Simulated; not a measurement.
PtS in space group P4_2/mmc (No. 131; Pt on 2c, S on 2e), a = 3.4754 Å, b = 3.4754 Å, c = 6.0668 Å, α = 90.00°, β = 90.00°, γ = 90.00°.

Relaxed with DFT-PBEsol with PAW potentials. Indices refer to the conventional cell of P4_2/mmc, a = b = 3.475 Å, c = 6.067 Å, α = β = γ = 90.00°.

Simulate the powder diffraction pattern (Cu Kα, λ = 1.54184 Å; lines above 1 %) up to 2θ = 90°.

Simulated powder pattern, Cu Kα, λ = 1.54184 Å (kinematic, ideal powder, no thermal factors, no anomalous dispersion; the 30 strongest lines at most, above 1 %, up to 2θ = 90°):

```tsv
2θ (°)	d (Å)	I/Imax (%)	hkl
25.63	3.475	2.3	(100)
29.45	3.033	17	(002)
29.62	3.016	100	(101)
36.56	2.457	20	(110)
39.43	2.285	1.3	(102)
47.62	1.909	37	(112)
52.34	1.748	21	(103)
52.67	1.738	14	(200)
61.10	1.517	4.4	(004)
61.50	1.508	9.4	(202)
61.60	1.506	26	(211)
73.35	1.291	5.7	(114)
77.45	1.232	14	(213)
77.72	1.229	4.5	(220)
84.59	1.146	5.6	(105)
84.86	1.143	7.4	(204)
85.21	1.139	4.0	(222)
85.30	1.138	5.5	(301)
89.09	1.099	3.7	(310)
```

The first step of the workflow began from a Materials Project structure, measured or hypothetical; the Crystallography Open Database files this formula in space group No. 131, but the cells were not matched. Whether it is the stable phase at ambient conditions was not checked. The cell was relaxed with PBEsol under the symmetry of its start; its stability against distortions is not shown here. The run is not spin-polarised. Spin–orbit coupling is left out wherever it is not named.

Potentials: the later of the program's two PAW sets.
